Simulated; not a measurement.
SrAlGeH in space group P3m1 (No. 156; Sr on 1b, Al on 1a, Ge on 1c, H on 1a) at seven volumes, the unnamed program at the PBE level (PAW), shape and atoms relaxed at each. One row is withheld.

```tsv
V (Å³/atom)	P (GPa)
17.881	4.94
18.470	?
19.060	1.44
19.649	0.00
20.239	-1.24
20.828	-2.33
21.418	-3.28
```

Task: Fit the shown pressures and predict the withheld one.

Result: P = (3/2)B₀(x^(7/2) − x^(5/2))[1 + (3/4)(B′ − 4)(x − 1)] with x = (V₀/V)^(2/3). Least squares on the six rows gives V₀ = 19.652 Å³/atom, B₀ = 44.4 GPa, B′ = 3.50. At V = 18.470, x = 1.0422 and P = 3.07 GPa. The run itself gave 3.07 GPa.

The workflow started from a Materials Project entry (that database holds measured and hypothetical structures alike); the Crystallography Open Database copy checked does not list it. Whether it is the stable phase at ambient conditions was not checked. Symmetry was held in the PBE relaxation; its stability against distortions is not shown here.

Potentials: the later of the program's two PAW sets.
